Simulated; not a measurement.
Input file for the unnamed code:

Unnamed-code input:
```yaml
crystal:
  lattice:
    - [3.534092719, 0.0, 0.0]
    - [0.0, 3.534092719, 0.0]
    - [0.0, 0.0, 3.534092719]
  atoms:
    - { symbol: Ni, position: [0.5, 0.0, 0.5] }
    - { symbol: Ni, position: [0.0, 0.5, 0.5] }
    - { symbol: Ni, position: [0.5, 0.5, 0.0] }
    - { symbol: Ge, position: [0.0, 0.0, 0.0] }
kpoints:
  mp_grid: { grid: [12, 12, 12] }
  band_path:
    path:
      - [[0.0, 0.0, 0.0], [0.0, 0.5, 0.0], [0.5, 0.5, 0.0], [0.0, 0.0, 0.0], [0.5, 0.5, 0.5], [0.0, 0.5, 0.0]]  # Γ-X-M-Γ-R-X
      - [[0.5, 0.5, 0.5], [0.5, 0.5, 0.0]]  # R-M
    npoints: 18
hamiltonian:
  xc: r2scan
  pseudopotentials: { paw: { folder: ./paw }, kind: paw }
scf:
  n_extra_bands: 8
  convergence: { dr2_threshold: 0.0000000001 }
  occupations: { method: gaussian, width: 0.05 }
checkpoint: { write: metal.run }
output:
  forces: true
  stress: true
  eigenvalues: true
  cutoff_correction: 700 eV
  dos:
    e_range: [-15.0, 12.0]
    de: 0.05
    nscf_kmesh: { grid: [18, 18, 18] }
    projected: { site_lists: { cell: [Ge, Ni] } }
```

Output (shortened):

```
Pseudopotentials: kind: paw
Pseudopotential: Ni, paw, valence charge 18
Pseudopotential: Ge, paw, valence charge 14
Functional definition: r2SCAN
Crystal: 4 atoms, lattice volume = 44.140 Å³
Basis set: ecut = 500 eV, 1141 PW (Γ), exchange–correlation on 108×108×108 points (64 copies of the dense FFT grid, shifted against one another)
Bands: 42, of which v1, the nominal top of the filled ones, is band 34 counted from 1 (33 counted from 0)
Symmetry: 48 space group operations
Space group: Pm-3m (ITA 221), of the structure as read, at distance tolerance 3.5e-5 Å
k-points: 84 of 1728
PAW frozen core: Ni, regenerated for the run's functional
PAW frozen core: Ge, regenerated for the run's functional
Initial density: superposition of atomic densities (chi_scale 0.1, normalization cell, long waves kept (reshape's long-wave potential 0.00 eV rms))
Initial wavefunctions: pseudopotential atomic-orbital guess
Eigensolver: davidson
Functional: x = r2scan, c = r2scan; τ floored in thin density (d = 2e-4 eV/Å³)
SCF iter   1: F=—  HF=-21840.947004 eV  |F-HF|=—  |Δ(HF+E_count)|=         —  Δρ=1.45e-1  dr2=8.09e0  dr2_τ=2.08e-1  ethr=3.10e-3  ⟨swp⟩=5.0  Hψ=13420  notcnv=0  defer=4
all-band conjugate gradients solve this SCF's bands
preconditioner: auto → Kerker (q_TF=auto, 2.932 Å⁻¹)
SCF iter   2: F=—  HF=-21840.319407 eV  |F-HF|=—  |Δ(HF+E_count)|=   6.28e-1  Δρ=8.54e-2  dr2=1.43e0  dr2_τ=4.24e-2  ethr=3.10e-3  ⟨swp⟩=3.1  Hψ=8004  notcnv=0  defer=199
SCF iter   3: F=—  HF=-21839.904921 eV  |F-HF|=—  |Δ(HF+E_count)|=   4.14e-1  Δρ=3.10e-2  dr2=7.26e-1  dr2_τ=3.10e-3  ethr=2.11e-3  ⟨swp⟩=3.1  Hψ=6438  notcnv=0  defer=194
SCF iter   4: F=—  HF=-21839.768617 eV  |F-HF|=—  |Δ(HF+E_count)|=   1.36e-1  Δρ=1.54e-2  dr2=9.14e-2  dr2_τ=1.93e-4  ethr=1.07e-3  ⟨swp⟩=2.5  Hψ=4961  notcnv=0  defer=192
SCF iter   5: F=—  HF=-21839.766420 eV  |F-HF|=—  |Δ(HF+E_count)|=   2.20e-3  Δρ=7.17e-3  dr2=1.24e-2  dr2_τ=3.61e-4  ethr=1.34e-4  ⟨swp⟩=3.0  Hψ=6614  notcnv=0  defer=192
SCF iter   6: F=—  HF=-21839.754453 eV  |F-HF|=—  |Δ(HF+E_count)|=   1.20e-2  Δρ=3.83e-3  dr2=3.48e-3  dr2_τ=2.56e-5  ethr=1.82e-5  ⟨swp⟩=2.0  Hψ=5963  notcnv=0  defer=192
SCF iter   7: F=—  HF=-21839.756021 eV  |F-HF|=—  |Δ(HF+E_count)|=   1.57e-3  Δρ=1.52e-3  dr2=7.11e-4  dr2_τ=8.30e-6  ethr=5.12e-6  ⟨swp⟩=2.9  Hψ=6451  notcnv=0  defer=192
SCF iter   8: F=—  HF=-21839.756103 eV  |F-HF|=—  |Δ(HF+E_count)|=   8.23e-5  Δρ=1.73e-4  dr2=1.66e-5  dr2_τ=4.53e-7  ethr=1.05e-6  ⟨swp⟩=2.0  Hψ=4682  notcnv=0  defer=192
SCF iter  14: F=-21839.756122 eV  HF=-21839.756122 eV  |F-HF|=7.28e-12  |Δ(HF+E_count)|=  1.09e-11  Δρ=2.31e-7  dr2=1.37e-11  dr2_τ=8.35e-14  ethr=1.00e-12  ⟨swp⟩=3.5  Hψ=13051  notcnv=0
SCF 1 converged in 14 iterations: F = -21839.756122 eV  dr2 = 1.37e-11
NSCF: frozen V_eff on 110 k-points
NSCF: frozen V_eff on 220 k-points
SCF converged after 14 iterations
Free energy (F): -21839.756122 eV
Harris-Foulkes:  -21839.756122 eV  (|F-HF|=7.28e-12)
Internal energy: -21839.752658 eV  (E = F + TS)
E sigma→0 (E₀):  -21839.754390 eV
Entropy (-TS):   -0.003464 eV (-0.866 meV/atom)
Estimated correction to a cutoff of 700 eV: -0.006797 eV
Fermi energy:    18.267148 eV
--- Per-component energies (eV) ---
  E_band       = -934.662317
  E_kinetic    = 1119.742318
  E_local      = -9885.273809  (includes V_loc(G=0)·N_el)
  E_nonlocal   = -119.254927
  E_hartree    = 5337.686633
  E_xc         = -394.776332
  E_vxc        = -553.923798  (∫ρ·V_xc dr)
  E_paw        = -7043.151221  (= ΣΔE_a)
  E_vpaw       = -2207.770390  (= ΣTr[D̂ρ^β])
  E_aug_tail   = 0.001478  (compensation charges beyond the density's cutoff)
  E_vtau       = 36.443109  (kinetic-family band-sum trace: ∫τ·v_τ [+ j·A + Jᵃ·Aᵃ] dr)
  E_ewald      = -10852.740834
  E_core_change = -1.985963  (= ΣΔE_core)
  E_smearing   = -0.003464  (= −TS)
  E_closure    = 0.000000  (closes the sum)
  Σ components = -21839.756122   (vs F -21839.756122, Δ=0.00e0)
  [band-id]    e_kinetic+e_local+e_nonlocal+2·e_hartree+e_vxc+e_vpaw+e_augmentation_tail+e_vtau = -934.662754   (vs E_band -934.662317, Δ=-4.37e-4)
--- Forces (eV/Å), atoms counted from 1 ---
  atom   1  Ni     0.00000000     0.00000000     0.00000000
  atom   2  Ni     0.00000000     0.00000000     0.00000000
  atom   3  Ni     0.00000000     0.00000000     0.00000000
  atom   4  Ge     0.00000000     0.00000000     0.00000000
  max |Σ_I F_I| component: 0.0 eV/Å
--- Stress (GPa, compression-positive) ---
       -0.019320       0.000000       0.000000
        0.000000      -0.019320       0.000000
        0.000000       0.000000      -0.019320
  P = ⅓ Tr σ = -0.0193 GPa (-0.193 kbar)
  The stress holds the Pulay correction. Without it, at fixed plane waves, as pw.x and ABINIT print it: P = -0.1501 GPa
  The stress includes an estimate of the error left by incomplete SCF convergence (largest component 0.0002 GPa).
--- Band table (eV; the first three rows and the last of 84) ---
  k-point 0: bands = ["-88.4927", "-88.4601", "-88.4601", "-47.4700", "-47.4700", "-47.4700", "-47.4153", "-47.4153", "-47.4153", "-47.2632", "-47.2632", "-47.2632", "-7.1398", "-7.1398", "-7.1246", "-7.1246", "-7.1246", "5.1733", "13.1828", "14.3357", "14.3357", "14.7825", "14.7825", "14.7825", "16.7724", "16.7724", "16.7724", "17.1813", "17.1813", "17.1813", "17.5700", "17.5700", "17.9197", "18.3177", "18.3177", "18.3177", "22.5099", "25.3892", "25.3892", "29.3192", "29.3192", "29.3192"]
  k-point 1: bands = ["-88.4922", "-88.4606", "-88.4601", "-47.4688", "-47.4688", "-47.4683", "-47.4156", "-47.4156", "-47.4154", "-47.2651", "-47.2640", "-47.2640", "-7.1395", "-7.1379", "-7.1246", "-7.1246", "-7.1245", "5.2557", "13.1933", "14.1786", "14.3916", "14.7644", "14.7644", "14.8033", "16.5118", "16.5118", "16.7484", "16.9061", "17.3943", "17.3943", "17.5700", "17.5783", "17.8862", "18.3178", "18.4565", "18.4565", "22.7641", "25.3845", "25.6944", "29.0466", "29.1170", "29.1170"]
  k-point 2: bands = ["-88.4907", "-88.4620", "-88.4601", "-47.4652", "-47.4652", "-47.4636", "-47.4169", "-47.4169", "-47.4157", "-47.2706", "-47.2664", "-47.2664", "-7.1386", "-7.1328", "-7.1246", "-7.1246", "-7.1242", "5.4989", "13.0595", "13.8339", "14.5532", "14.7041", "14.7041", "14.8631", "16.2206", "16.2206", "16.5043", "16.6799", "17.4762", "17.4762", "17.5012", "17.5659", "17.7899", "18.3181", "18.9520", "18.9520", "23.1471", "25.3705", "26.5981", "28.3644", "28.3644", "28.5326"]
  k-point 83: bands = ["-88.4708", "-88.4708", "-88.4708", "-47.4925", "-47.4925", "-47.4925", "-47.4228", "-47.3639", "-47.3639", "-47.3639", "-47.2329", "-47.2329", "-7.1384", "-7.1384", "-7.1384", "-7.0982", "-7.0982", "8.9200", "14.0581", "14.0581", "14.0581", "14.2091", "14.2091", "14.2091", "16.0318", "16.0318", "16.0318", "16.8062", "16.8062", "16.8062", "17.0633", "17.0633", "17.6486", "18.0551", "18.0551", "18.0551", "19.0520", "22.6657", "22.6657", "22.6657", "36.5372", "36.5372"]
  band table: 42 of 42 bands, residual norms ≤ 1.0e-3 eV
```

Cost: about 100 core-seconds (a rough figure) on shared cores.

The first step of the workflow began from a Materials Project structure, measured or hypothetical; the Crystallography Open Database copy checked does not list it. Whether it is the stable phase at ambient conditions was not checked. The r²SCAN relaxation kept the symmetry of its start; its stability against distortions is not shown here. No spin polarisation was allowed. Spin–orbit coupling is left out wherever it is not named.

Potentials: the earlier of the program's two PAW sets. The files were generated under PBE; for other functionals the program regenerates the frozen cores, and for LDA and PBEsol the local potential too.

The unnamed code is a plane-wave DFT program.
